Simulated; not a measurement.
Values for one crystal, relaxed and computed with r²SCAN in a plane-wave PAW code; other levels are named.

```yaml
volume_per_atom: 14.43 Å³
electronic_character: metallic (no gap)
Density of states at the Fermi level: 0.42 states/eV per atom (mean over ±0.08 eV)
Formation energy from the elements (no fitted shifts): -0.77 eV/atom
```

### Question
Which compound is it?
A. YCo2Si2, I4/mmm (Y on 2a, Co on 4d, Si on 4e)
B. Y2MgGe2, P4/mbm (Y on 4h, Mg on 2a, Ge on 4g)
C. La3Al4Si6, P-3m1 (Pearson symbol hP13)
D. LaSi2, I4_1/amd (La on 4b, Si on 8e)

### Answer
A, YCo2Si2, I4/mmm (Y on 2a, Co on 4d, Si on 4e)

The first step of the workflow began from a Materials Project structure, measured or hypothetical; the Crystallography Open Database copy checked does not list it. Its standing as an ambient phase is unchecked. The r²SCAN relaxation kept the symmetry of its start; its stability against distortions is not shown here. The run is not spin-polarised. The references are the lowest solids computed at this level, not always the standard phases. Spin–orbit coupling is left out wherever it is not named.

Potentials: the earlier of the program's two PAW sets.
